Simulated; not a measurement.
Input and command of a calculation (plane waves; scalar-relativistic PAW potentials unless the input names others):

```yaml
crystal:
  lattice:
    - [3.8962138224, 0.0, 0.0]
    - [-1.9481069112, 3.3742201488, 0.0]
    - [0.0, 0.0, 7.9163951329]
  atoms:
    - { symbol: Ni, position: [1.0, 1.0, 1.0], spin: -0.56 }
    - { symbol: Te, position: [0.3333333333, 0.6666666667, 0.1696001512] }
    - { symbol: Te, position: [0.6666666667, 0.3333333333, 0.8303998488] }
    - { symbol: K, position: [0.0, 0.0, 0.5] }
basis:
  ecutwfc: 30
kpoints:
  mp_grid: { grid: [12, 12, 6] }
hamiltonian:
  xc: pbe
  dispersion: d3bj
scf:
  occupations: { method: gaussian, width: 0.1 }
  max_iter: 100
output:
  forces: true
  eigenvalues: true
  stress: true
magnetization:
  spin_polarized: true
```

```bash
dft run input.yaml --threads 2 --pin off --max-ram 5120MiB --backend cpu --events-out ev --progress --plain --runs-dir out
```

Problem. What is wrong with this input?

Solution. The program refuses it, because of a cutoff far too low (basis.ecutwfc: 420 → 30). With the sound run's settings it is accepted.

Abridged log:
```
Error: inconsistent input (basis.ecutwfc, kpoints, scf.occupations.method): the automatic band count, capped at the 30 plane waves of the smallest per-k basis (k-point 98, counted from 0 among those solved), leaves no empty band above the 30 bands per channel that the deck's 59 electrons occupy, and the occupations search for the Fermi level (a smearing at a finite width, or tetrahedra): a level found among occupied bands alone can fill a metal as an insulator; raise basis.ecutwfc until the smallest per-k basis, which caps the automatic band count, holds at least 31 plane waves (see scf.n_extr ...
```